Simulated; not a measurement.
A starting guess for Ag:

```xyz
2
Lattice="0.0000 3.0055 3.0055 3.0055 0.0000 3.0055 3.0055 3.0055 0.0000" Properties=species:S:1:pos:R:3 pbc="T T T"
Ag     0.0000     0.0000     0.0000
Ag     1.5028     1.5028     1.5028
```

**Question.** What pressure does DFT-PBE with PAW potentials find here?

**Answer.** 4.1 GPa.

**Question.** Cell and atoms are relaxed under the start's symmetry. What changes?

**Answer.** The volume grows by 10.7 % and the energy changes by -32 meV/atom; space group Fd-3m. Structure at the end of this first relaxation, on a coarse k-mesh:
```xyz
2
Lattice="0.0000 3.1087 3.1087 3.1087 0.0000 3.1087 3.1087 3.1087 0.0000" Properties=species:S:1:pos:R:3 pbc="T T T"
Ag     0.0000     0.0000     0.0000
Ag     1.5543     1.5543     1.5543
```

The start of the workflow was typed in or built on a structure type; neither database checked (COD, Materials Project) lists it. It is not the phase usual at ambient conditions (space group No. 225). Symmetry was held in the PBE relaxation; its stability against distortions is not shown here. No spin polarisation was allowed.

Potentials: the earlier of the program's two PAW sets.
